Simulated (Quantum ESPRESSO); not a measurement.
```xyz
4
Lattice="4.3090 0.0000 0.0000 -2.1545 3.7317 0.0000 0.0000 0.0000 7.0921" Properties=species:S:1:pos:R:3 pbc="T T T"
Ga     2.1545     1.2439     3.5487
Ga     0.0000     2.4878     0.0027
Sb     2.1545     1.2439     6.2022
Sb     0.0000     2.4878     2.6561
```

Cell and atoms were relaxed with PBEsol from Materials Project entry mp-1018059, within its symmetry.

Question: What does PBE (pw.x of Quantum ESPRESSO, ONCV potentials, without SOC) give for the electronic structure near the Fermi level?

Answer: The PBE gap is direct, 0.06 eV at Γ. Without spin-orbit coupling, band edges of such heavy elements can be off by tenths of an eV. So small a PBE gap in heavy elements may be inverted, where one-shot corrections to single bands mislead.

This is not the ordinary phase of the substance; no match was found in the copy of COD used, and its stability was not checked.
